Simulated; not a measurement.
FeB:
```
CELL_PARAMETERS angstrom
      1.41743    -3.69117     0.00000
      1.41743     3.69117     0.00000
      0.00000     0.00000     2.95228
ATOMIC_POSITIONS crystal
  Fe 0.85921 0.14079 0.75000
  Fe 0.14079 0.85921 0.25000
  B  0.57174 0.42826 0.75000
  B  0.42826 0.57174 0.25000
```
The run started spin-polarised and ended ferromagnetic.

Relaxed with the unnamed program at the PBEsol level (PAW). Indices refer to the conventional cell of Cmcm, a = 2.835 Å, b = 7.382 Å, c = 2.952 Å, α = β = γ = 90.00°.

Simulate the powder diffraction pattern (Cu Kα, λ = 1.54184 Å; lines above 1 %) up to 2θ = 90°.

Simulated powder pattern, Cu Kα, λ = 1.54184 Å (kinematic, ideal powder, no thermal factors, no anomalous dispersion; the 30 strongest lines at most, above 1 %, up to 2θ = 90°):

| 2θ (°) | d (Å) | I/Imax (%) | hkl |
|---|---|---|---|
| 24.11 | 3.691 | 2.2 | (020) |
| 33.87 | 2.646 | 47 | (110) |
| 39.07 | 2.306 | 93 | (021) |
| 46.06 | 1.971 | 100 | (111) |
| 49.02 | 1.858 | 50 | (130) |
| 49.38 | 1.846 | 26 | (040) |
| 58.71 | 1.573 | 23 | (131) |
| 59.03 | 1.565 | 8.2 | (041) |
| 62.97 | 1.476 | 16 | (002) |
| 65.90 | 1.417 | 14 | (200) |
| 73.45 | 1.289 | 8.7 | (112) |
| 77.59 | 1.230 | 1.4 | (060) |
| 79.35 | 1.207 | 20 | (221) |
| 80.19 | 1.197 | 18 | (151) |
| 83.67 | 1.156 | 18 | (132) |
| 83.94 | 1.153 | 9.7 | (042) |
| 85.50 | 1.136 | 7.9 | (061) |
| 86.59 | 1.124 | 9.0 | (240) |

The first step of the workflow began from a Materials Project structure, measured or hypothetical; the Crystallography Open Database copy checked does not list it. COD files the formula under space group No. 62, so this cell is another polymorph or a model. Its standing as an ambient phase is unchecked. The PBEsol relaxation kept the symmetry of its start; its stability against distortions is not shown here. Magnetic state: ferromagnetic, chosen from 5 collinear starts compared on coarse meshes (ties went to the first, and starts can fall back to one state), not a proven ground state.

Potentials: the later of the program's two PAW sets.
